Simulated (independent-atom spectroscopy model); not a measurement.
X-ray reflectivity of GaP / La / InP / V / GaN

Calculated: specular X-ray reflectivity by Parratt recursion with Névot-Croce roughness and Henke factors; no beam divergence or background; θ is the grazing angle of incidence, not 2θ. Photon energy 10000 eV; layers from the top.

| layer | density (g/cm³) | thickness (nm) | roughness of its top (nm) |
| --- | --- | --- | --- |
| GaP | 3.96 | 40.1 | 0.64 |
| La | 6.02 | 1.9 | 0.29 |
| InP | 4.55 | 3.37 | 0.5 |
| V | 5.88 | 9.04 | 0.86 |
| GaN | 6.15 | substrate | 0.5 |

| θ (°) | log₁₀ R |
| --- | --- |
| 0.06 | 0.00 |
| 0.07 | -0.01 |
| 0.08 | -0.01 |
| 0.09 | -0.01 |
| 0.1 | -0.01 |
| 0.11 | -0.01 |
| 0.12 | -0.01 |
| 0.13 | -0.01 |
| 0.14 | -0.01 |
| 0.15 | -0.02 |
| 0.16 | -0.02 |
| 0.17 | -0.02 |
| 0.18 | -0.03 |
| 0.19 | -0.03 |
| 0.2 | -0.04 |
| 0.21 | -0.07 |
| 0.22 | -0.20 |
| 0.23 | -0.68 |
| 0.24 | -0.23 |
| 0.25 | -0.50 |
| 0.26 | -1.02 |
| 0.27 | -0.71 |
| 0.28 | -0.83 |
| 0.29 | -1.25 |
| 0.3 | -2.22 |
| 0.31 | -1.83 |
| 0.32 | -1.48 |
| 0.33 | -1.51 |
| 0.34 | -1.79 |
| 0.35 | -2.13 |
| 0.36 | -2.02 |
| 0.37 | -1.85 |
| 0.38 | -1.88 |
| 0.39 | -2.15 |
| 0.4 | -2.67 |
| 0.41 | -2.60 |
| 0.42 | -2.17 |
| 0.43 | -1.99 |
| 0.44 | -2.01 |
| 0.45 | -2.21 |

The reflectivity stays below one half from 0.25° on. Away from its ends the grid shows 5 minima deeper than 0.02 in log₁₀ R, and log₁₀ R is -2.2 at 0.45°.
